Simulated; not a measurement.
Input:

Ta2N:
Space group P-31m (No. 162); a = b = 5.2645 Å, c = 4.9114 Å, α = β = 90.00°, γ = 120.00°

| atom | site | symmetry | x | y | z |
|---|---|---|---|---|---|
| Ta | 6k | ..m | 0.3330 | 0.3330 | 0.2474 |
| N | 2d | 3.2 | 0.3333 | 0.6667 | 0.5000 |
| N | 1a | -3.m | 0.0000 | 0.0000 | 0.0000 |

This is the PBEsol-relaxed structure.

**Question.** All from PBEsol in a plane-wave PAW code, unless another level is named. Predict the electronic character.

**Answer.** metallic (no gap).

**Question.** Predict the density of states at the Fermi level.

**Answer.** 0.32 states/eV per atom (mean over ±0.08 eV).

**Question.** Give the formation energy from the elements (no fitted shifts).

**Answer.** -1.05 eV/atom.

**Question.** And the gap with spin–orbit coupling?

**Answer.** none (metallic).

The workflow started from a Materials Project entry (that database holds measured and hypothetical structures alike); the Crystallography Open Database copy checked does not list it. Whether it is the stable phase at ambient conditions was not checked. The cell was relaxed with PBEsol under the symmetry of its start; of distortions, only those at the zone centre were tested. No spin polarisation was allowed. With an odd number of electrons in the cell and no spin polarisation, the count alone makes it a metal. The references are the lowest solids computed at this level, not always the standard phases (solids in place of the gases). Spin–orbit coupling is left out wherever it is not named.

Potentials: the later of the program's two PAW sets.
